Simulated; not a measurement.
FeAs2 in space group Pnnm (No. 58; Fe on 2a, As on 4g) under volume change, DFT-PBE with PAW potentials, shape and atoms relaxed at each volume.

```
V (Å³/atom)  E − E(relaxed) (meV/atom)  P (GPa)  gap on the k-mesh (eV)
-----------  -------------------------  -------  ----------------------
13.905                            64.0    16.31                    0.35
14.363                            26.8     9.93                    0.33
14.822                             6.3     4.54                    0.31
15.280                             0.0     0.00                    0.28
15.739                             5.6    -3.83                    0.26
16.197                            21.3    -7.05                    0.24
16.656                            45.5    -9.76                    0.22
```

**Question.** What does a third-order Birch–Murnaghan fit give for V₀, B₀ and B′?

**Answer.** V₀ = 15.28 Å³/atom, B₀ = 139 GPa, B′ = 4.7.

The workflow started from an entry of the Crystallography Open Database (COD). Its standing as an ambient phase is unchecked. The cell was relaxed with PBE under the symmetry of its start; its stability against distortions is not shown here. The workflow began spin-polarised and lost its moments. Scalar-relativistic: spin–orbit coupling is off unless named, which matters more the heavier the elements.

Potentials: the later of the program's two PAW sets.
